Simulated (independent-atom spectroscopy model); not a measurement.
**Photoelectron survey of Al₄Ni₃Pt**

Material: Al₄Ni₃Pt, density 7.848 g/cm³ (from a DFT-relaxed cell). Peak areas are calculated for a homogeneous solid (computed cross sections, dipole angular factors, TPP-2M paths, tabulated binding energies of the elements, no chemical shifts). The TPP-2M gap parameter is set to 0, which shortens the paths if the solid is an insulator. At this photon energy non-dipole terms are ignored and TPP-2M is extrapolated. Listed are full shells bound by more than 14 eV, with kinetic energy above 150 eV and area above 1 % of the strongest (a doublet is listed only if both partners pass the cuts on binding and kinetic energy, and then whole if its stronger partner passes 1 %); Auger lines and the 2s levels of N, O and F are left out, and shallow levels are bands in real solids.

Conditions: photon energy 9251.7 eV, 45° between source and analyser.

| binding energy (eV) | assignment | relative intensity |
| --- | --- | --- |
| 51.7 | Pt 5p3/2 | 4.0 |
| 65.3 | Pt 5p1/2 | 2.5 |
| 66.2 | Ni 3p3/2 | 3.3 |
| 68.0 | Ni 3p1/2 | 1.8 |
| 71.2 | Pt 4f7/2 | 1.5 |
| 74.5 | Pt 4f5/2 | 1.3 |
| 101.7 | Pt 5s | 2.5 |
| 110.8 | Ni 3s | 6.6 |
| 117.8 | Al 2s | 3.3 |
| 314.6 | Pt 4d5/2 | 15.9 |
| 331.6 | Pt 4d3/2 | 12.0 |
| 519.4 | Pt 4p3/2 | 23.2 |
| 609.1 | Pt 4p1/2 | 13.9 |
| 725.4 | Pt 4s | 11.6 |
| 852.7 | Ni 2p3/2 | 23.0 |
| 870.0 | Ni 2p1/2 | 12.5 |
| 1008.6 | Ni 2s | 41.8 |
| 1559.0 | Al 1s | 44.9 |
| 2122.0 | Pt 3d5/2 | 65.3 |
| 2202.0 | Pt 3d3/2 | 48.6 |
| 2645.0 | Pt 3p3/2 | 80.2 |
| 3027.0 | Pt 3p1/2 | 44.8 |
| 3296.0 | Pt 3s | 31.8 |
| 8333.0 | Ni 1s | 100.0 |

Question: How do the shares of the listed intensity compare with the atomic fractions?

Answer: Pt: 60.2 % of the intensity, 12.5 % of the atoms; Ni: 31.7 % of the intensity, 37.5 % of the atoms; Al: 8.1 % of the intensity, 50.0 % of the atoms. Subshell cross sections and mean free paths differ from peak to peak.
